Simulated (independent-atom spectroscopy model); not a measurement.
## Cr₆Si₇Ni₁₆: microprobe k-ratios

Material: Cr₆Si₇Ni₁₆, density 7.122 g/cm³ (from a DFT-relaxed cell). Simulated microprobe data: single-scattering Monte Carlo (8000 tracks, Dirac elastic cross sections, Joy-Luo stopping), k-ratios against notional pure-element standards, absorption on the way out, no fluorescence or Coster-Kronig feeding. H to Be give no line.

Input settings:

```yaml
task: "epma"
elements: ["Cr", "Si", "Ni"]
counts: [6, 7, 16]
density: 7.122   # g/cm^3
beam_energy: 25.0   # keV
take_off_angle: 52.5   # deg
```

Beam 25 keV at normal incidence, take-off angle 52.5°.

```
 line  mass share (%)  k-ratio  k / mass fraction  escaping fraction  mean depth (nm)
Cr Kα            21.6    0.204               0.95               0.94              520
Si Kα            13.6   0.0671               0.49               0.38              590
Ni Kα            64.9    0.628               0.97               0.95              480
```

Run: 0.82 s of CPU time on 1 thread of Intel(R) Xeon(R) Processor @ 2.60GHz (shared host), peak memory 0.87 GiB. The time includes the standards where they had not yet been cached.
